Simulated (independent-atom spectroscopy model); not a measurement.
**X-ray fluorescence of CsC₈**

Material: CsC₈, density 2.966 g/cm³ (from a DFT-relaxed cell). Calculated with the Sherman equation for a thick sample under monochromatic light: primary fluorescence only, ideal detector. Only a fixed set of main lines is modelled (Kα, Kβ; from Sc Lℓ, Lη, Lα, Lβ1-4,6,15, Lγ1-3; from Gd Mα and Mβ, which are rough), and Siegbahn partners within 80 eV are merged at their weighted mean. Lines under 1 keV or 0.3 % are left out.

Conditions: 20.216 keV photons, incidence 90°, take-off 30° from the surface.

```csv
energy (keV),assignment,relative intensity,depth (μm)
3.795,Cs Lℓ,2.8,5.7
4.142,Cs Lη,1.5,7.1
4.285,"Cs Lα1,2",100.0,7.7
4.620,Cs Lβ1,71.2,9.3
4.690,"Cs Lβ3,4",49.4,9.6
4.781,Cs Lβ6,1.1,10
4.935,"Cs Lβ2,15",21.5,11
5.281,Cs Lγ1,5.7,4.8
5.549,"Cs Lγ2,3",4.6,4.0
```

The depth is the 1/e sampling depth of each line in this geometry.

No peak is listed for C: its lines are not excited, lie outside the range or fall under the cut.
